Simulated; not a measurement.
Consider the following.

V$_{2}$GeB$_{2}$:
Space group P-6m2 (No. 187); a = b = 2.990 Å, c = 6.657 Å, α = β = 90.00°, γ = 120.00°

```json
[
 {"atom": "V", "site": "2h", "symmetry": "3m.", "x": "0.3333", "y": "0.6667", "z": "0.2862"},
 {"atom": "Ge", "site": "1a", "symmetry": "-6m2", "x": "0.0000", "y": "0.0000", "z": "0.0000"},
 {"atom": "B", "site": "1b", "symmetry": "-6m2", "x": "0.0000", "y": "0.0000", "z": "0.5000"},
 {"atom": "B", "site": "1f", "symmetry": "-6m2", "x": "0.6667", "y": "0.3333", "z": "0.5000"}
]
```

This is the PBEsol-relaxed structure.

All from plane-wave PAW PBEsol, unless another level is named. Predict the electronic character.

metallic (no gap).

And the density of states at the Fermi level?

0.52 states/eV per atom (mean over ±0.08 eV).

Predict the formation energy from the elements (no fitted shifts).

-0.67 eV/atom.

Give the gap with spin–orbit coupling.

none (metallic).

The start of the workflow was typed in or built on a structure type; neither database checked (COD, Materials Project) lists it. Whether it is the stable phase at ambient conditions was not checked. The cell was relaxed with PBEsol under the symmetry of its start; whether a distortion lowers the energy is not shown. The workflow began spin-polarised and lost its moments. The references are the lowest solids computed at this level, not always the standard phases. Scalar-relativistic: spin–orbit coupling is off unless named, which matters more the heavier the elements.

Potentials: the earlier of the program's two PAW sets. The files were generated under PBE; for other functionals the program regenerates the frozen cores, and for LDA and PBEsol the local potential too.
